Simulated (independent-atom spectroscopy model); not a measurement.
Simulated microprobe data: single-scattering Monte Carlo (8000 tracks, Dirac elastic cross sections, Joy-Luo stopping), k-ratios against notional pure-element standards, absorption on the way out, no fluorescence or Coster-Kronig feeding. H to Be give no line.

Question: At 15 keV and take-off angle 40° a compound of density 2.622 g/cm³ gives the k-ratios Rb Lα 0.490, S Kα 0.396. It holds only these elements. What is its simplest formula?

Answer: The composition follows by iterating the matrix correction: Rb₂S₅, with mass fractions Rb 51.6 %, S 48.4 %. The matrix corrections, mass fraction over k-ratio, are Rb 1.05, S 1.22; the escaping fractions of the generated X-rays are Rb 0.82, S 0.69.

Run: 0.56 s of CPU time on 1 thread of Intel(R) Xeon(R) Processor @ 2.60GHz (shared host), peak memory 0.87 GiB. The time includes the standards where they had not yet been cached.
